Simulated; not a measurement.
# LaAg3 (AuCu3-type structure)

Method: PBE, scalar-relativistic; no spin polarisation; PAW, 420 eV, 8×8×8 k-mesh, Gaussian smearing of 0.05 eV; PAW files: the program's generated set soft_2.

```yaml
crystal:
  lattice:
    - [4.57896, 0.00000, 0.00000]
    - [0.00000, 4.57896, 0.00000]
    - [0.00000, 0.00000, 4.57896]
  atoms:
    - { symbol: La, position: [0.00000, 0.00000, 0.00000] }
    - { symbol: Ag, position: [0.00000, 0.50000, 0.50000] }
    - { symbol: Ag, position: [0.50000, 0.50000, 0.00000] }
    - { symbol: Ag, position: [0.50000, 0.00000, 0.50000] }
```

The start was a prototype's sites filled with these elements, not a measured cell.

Cell and atoms are those of this level's equilibrium.

The cell has space group Pm-3m (read at 0.01 Å). In it the stress is 0.02, 0.02, 0.02, 0.00, 0.00, 0.00 GPa and the largest force component 0.000 eV/Å. Each change below starts from this cell, without further relaxation. Stress is in GPa, positive in compression, in the order xx, yy, zz, yz, xz, xy; energies are counted from the cell above and are free energies with the smearing's entropy, which match forces and stress in a metal.

What happens when atom 2 (Ag) is moved by 0.05 Å along y?

The energy changes by 2.7 meV per cell, and the force on it along the shift is -0.108 eV/Å (−F/u = 2.16 eV/Å²). Stress: 0.02, 0.04, 0.06, 0.00, 0.00, 0.00.
| atom | Fx (eV/Å) | Fy | Fz |
| --- | --- | --- | --- |
| La1 | 0.000 | 0.114 | 0.000 |
| Ag2 | 0.000 | -0.108 | 0.000 |
| Ag3 | 0.000 | -0.011 | 0.000 |
| Ag4 | 0.000 | 0.005 | 0.000 |
In a harmonic crystal the energy would rise by −½F·u = ½ × 2.16 × 0.05² eV = 2.7 meV, which matches.

One atom was moved along a Cartesian axis, and these forces appeared. Which atom, and about how far?
```tsv
atom	Fx (eV/Å)	Fy	Fz
La1	0.114	0.000	0.000
Ag2	0.005	0.000	0.000
Ag3	-0.011	0.000	0.000
Ag4	-0.108	0.000	0.000
```

Atom 4 (Ag) is moved by 0.05 Å along x; the energy changes by 2.7 meV per cell.

A single strain component, atoms carried along, gave the stress -1.69, -1.69, -1.21, 0.00, 0.00, 0.00. Which component, and about how large?

An engineering strain of 3 % in zz; the energy changes by 10.0 meV per cell.

What stress follows from an engineering strain of -2 % in zz, atoms carried along?

1.30, 1.30, 0.88, 0.00, 0.00, 0.00 GPa; the energy changes by 4.9 meV per cell.
The stress across the strain changes more than along it (C12 over C11 with clamped atoms), which a stable cubic crystal can't show: the cell is unstable or the mesh too coarse.
In a harmonic crystal the energy would rise by V(½Cε² − σ₀ε), with σ₀ the stress of the unstrained cell, = 5.4 meV, close to the run's value; the rest has the sign of the anharmonic part, which a secant stiffness overstates.

All atoms and the cell are disturbed at random:
```xyz
4
Lattice="4.6154 -0.0216 -0.0261 -0.0216 4.5088 0.0576 -0.0261 0.0576 4.5211" Properties=species:S:1:pos:R:3 pbc="T T T"
La   -0.0239   -0.0238   -0.0206
Ag    0.0183    2.2818    2.2718
Ag    2.2733    2.2778    0.0757
Ag    2.3000    0.0090    2.2258
```
Give the energy change, the stress and the forces.

8.4 meV per cell; stress 1.48, 1.08, 1.13, -0.23, 0.03, 0.06 GPa.
```
atom  Fx (eV/Å)      Fy      Fz
 La1      0.021   0.187  -0.059
 Ag2      0.041  -0.070   0.010
 Ag3     -0.005  -0.130   0.037
 Ag4     -0.058   0.012   0.012
```

All atoms and the cell are disturbed at random:
```xyz
4
Lattice="4.6113 -0.0001 0.0201 -0.0001 4.5865 -0.0176 0.0201 -0.0176 4.5081" Properties=species:S:1:pos:R:3 pbc="T T T"
La    0.0221    0.0061   -0.0159
Ag    0.0277    2.3394    2.2279
Ag    2.2892    2.2485   -0.0325
Ag    2.2922   -0.0251    2.3312
```
Give the energy change, the stress and the forces.

16.7 meV per cell; stress 0.76, 0.52, 0.33, 0.06, -0.07, 0.05 GPa.
```tsv
atom	Fx (eV/Å)	Fy	Fz
La1	-0.205	0.032	0.215
Ag2	-0.011	-0.110	-0.018
Ag3	0.090	0.098	0.005
Ag4	0.127	-0.020	-0.202
```

For elements this heavy, spin–orbit coupling would shift levels and gaps; it isn't included here.

Timing: 7 timed runs behind this (PBE single point; inputs of 4 atoms) took 7.5 to 45 s of wall time each (median 24 s), on 2 threads of Arm Neoverse V1. Launch command: `dft run input.yaml --threads 2 --pin off --max-ram 2662MiB --backend cpu --events-out ev --progress --plain --runs-dir out`. The hosts were shared, and the program was a development build.
